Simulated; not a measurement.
Relaxed-ion elastic tensor of AlPd (CsCl type, Pm-3m) in GPa (Voigt order), PBEsol in a plane-wave PAW code; density 7.87 g/cm³, 14.07 Å³ per atom.

|  | 1 | 2 | 3 | 4 | 5 | 6 |
|---|---|---|---|---|---|---|
| 1 | 209 | 152 | 152 | 0.0 | 0.0 | 0.0 |
| 2 | 152 | 209 | 152 | 0.0 | 0.0 | 0.0 |
| 3 | 152 | 152 | 209 | 0.0 | 0.0 | 0.0 |
| 4 | 0.0 | 0.0 | 0.0 | 89.8 | 0.0 | 0.0 |
| 5 | 0.0 | 0.0 | 0.0 | 0.0 | 89.8 | 0.0 |
| 6 | 0.0 | 0.0 | 0.0 | 0.0 | 0.0 | 89.8 |

Q: Is the crystal mechanically stable?

A: Yes: the smallest eigenvalue of C is 56.9 GPa.

Q: Work out the Voigt, Reuss and Hill averages.

A: K_V = 171, K_R = 171, K_H = 171; G_V = 65.2, G_R = 48.2, G_H = 56.7 GPa.

Q: Give Young's modulus, Poisson's ratio, Pugh's ratio and the universal anisotropy index.

A: E = 9KG/(3K + G) = 153 GPa; ν = 0.35; K/G = 3.02 (ductile by the Pugh limit of 1.75); A_U = 5G_V/G_R + K_V/K_R − 6 = 1.77.

Q: Estimate the sound speeds and the Debye temperature.

A: v_l = √((K + 4G/3)/ρ) = 5600 m/s, v_t = √(G/ρ) = 2680 m/s, mean 3020 m/s; Θ = (h/k)(3n/4πV)^(1/3) v_m = 372 K.

Q: Give the Zener ratio and Young's modulus along [100], [110] and [111].

A: A = 2C44/(C11 − C12) = 3.15; 1/E = S11 − 2(S11 − S12 − S44/2)Γ with Γ = 0, 1/4, 1/3 gives 80.9, 157, 229 GPa.

Q: Solve the Christoffel equation for the three sound speeds along [100], [110], [111].

A: Eigenvalues of C_ijkl n_j n_l equal ρv². In km/s, slowest first: [100] 3.38, 3.38, 5.16; [110] 1.90, 3.38, 5.86; [111] 2.49, 2.49, 6.08.

The start of the workflow was typed in or built on a structure type; the Crystallography Open Database copy checked does not list it. Its standing as an ambient phase is unchecked. The PBEsol relaxation kept the symmetry of its start; its stability against distortions is not shown here. The run is not spin-polarised. As this level gives no gap, shear constants depend on the k-mesh and smearing (Fermi–Dirac, 0.1 eV here).

Potentials: the earlier of the program's two PAW sets. The files were generated under PBE; for other functionals the program regenerates the frozen cores, and for LDA and PBEsol the local potential too.
